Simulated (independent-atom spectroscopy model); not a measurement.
## Microprobe k-ratios of LaAl₄

Material: LaAl₄, density 3.876 g/cm³ (from a DFT-relaxed cell). k-ratios are calculated against notional pure-element standards by Monte Carlo with 8000 tracks; absorption is included, secondary fluorescence is not, and H to Be give no line.

Beam 15 keV at normal incidence, take-off angle 40°.

```
 line  mass share (%)  k-ratio  k / mass fraction  escaping fraction  mean depth (nm)
La Lα            56.3    0.484               0.86               0.94              380
Al Kα            43.7    0.278               0.64               0.50              470
```

Run: 0.87 s of CPU time on 1 thread of Intel(R) Xeon(R) Processor @ 2.60GHz (shared host), peak memory 0.87 GiB. The time includes the standards where they had not yet been cached.
